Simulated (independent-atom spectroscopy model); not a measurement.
Peak areas are calculated for a homogeneous solid (computed cross sections, dipole angular factors, TPP-2M paths, tabulated binding energies of the elements, no chemical shifts). The TPP-2M gap parameter is set to 0, which shortens the paths if the solid is an insulator. Listed are full shells bound by more than 14 eV, with kinetic energy above 150 eV and area above 1 % of the strongest (a doublet is listed only if both partners pass the cuts on binding and kinetic energy, and then whole if its stronger partner passes 1 %); Auger lines and the 2s levels of N, O and F are left out, and shallow levels are bands in real solids. Conditions: photon energy 1253.6 eV, 45° between source and analyser; density 10.781 g/cm³.

**Question.** Every element of the compound shows at least one peak. Which elements are present, and in what ratio?

```
binding energy (eV)  relative intensity
               22.3                 2.3
               50.9                12.7
               55.7                 6.5
               87.1                 5.6
              115.1                27.7
              217.6                 9.4
              236.3                 4.4
              304.5                 3.4
              335.2               100.0
              340.5                68.4
              532.3                54.5
              559.9                26.2
              671.6                15.9
              928.8                57.2
              948.3                38.2
```

In this model the signal per atom, relative to the largest, is 1.00 for the peak at 928.8, 0.582 for the peak at 335.2.

**Answer.** PrPd₃. Assignments: 22.3 Pr 5p, 50.9 Pd 4p3/2, 55.7 Pd 4p1/2, 87.1 Pd 4s, 115.1 Pr 4d, 217.6 Pr 4p3/2, 236.3 Pr 4p1/2, 304.5 Pr 4s, 335.2 Pd 3d5/2, 340.5 Pd 3d3/2, 532.3 Pd 3p3/2, 559.9 Pd 3p1/2, 671.6 Pd 3s, 928.8 Pr 3d5/2, 948.3 Pr 3d3/2. Intensity over signal per atom gives Pr 57.2/1.00 ≈ 57, Pd 100.0/0.582 ≈ 170, in the ratio 1 : 3.
